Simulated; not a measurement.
Here is the system:

YbSi$_{2}$Rh$_{2}$:
```xyz
5
Lattice="-2.0065 2.0065 4.9530 2.0065 -2.0065 4.9530 2.0065 2.0065 -4.9530" Properties=species:S:1:pos:R:3 pbc="T T T"
Yb     0.0000     0.0000     0.0000
Si     0.0000     0.0000     6.1735
Si     0.0000     0.0000     3.7325
Rh     2.0065     0.0000     2.4765
Rh     0.0000     2.0065     2.4765
```

This is the PBEsol-relaxed structure.

Task: All from plane-wave PAW PBEsol, unless another level is named. Give the electronic character.

Result: metallic (no gap).

Task: Next, the formation energy from the elements (no fitted shifts)?

Result: -1.09 eV/atom.

Task: Predict the density of states at the Fermi level.

Result: 0.55 states/eV per atom (mean over ±0.08 eV).

Task: What about the gap with spin–orbit coupling?

Result: none (metallic).

Space group I4/mmm. The first step of the workflow began from a Materials Project structure, measured or hypothetical; the Crystallography Open Database copy checked does not list it. Whether it is the stable phase at ambient conditions was not checked. The cell was relaxed with PBEsol under the symmetry of its start; of distortions, only those at the zone centre were tested. No spin polarisation was allowed. The 4f shell is in the valence. No Hubbard U is applied. The references are the lowest solids computed at this level, not always the standard phases. Spin–orbit coupling is left out wherever it is not named.

Potentials: the later of the program's two PAW sets.
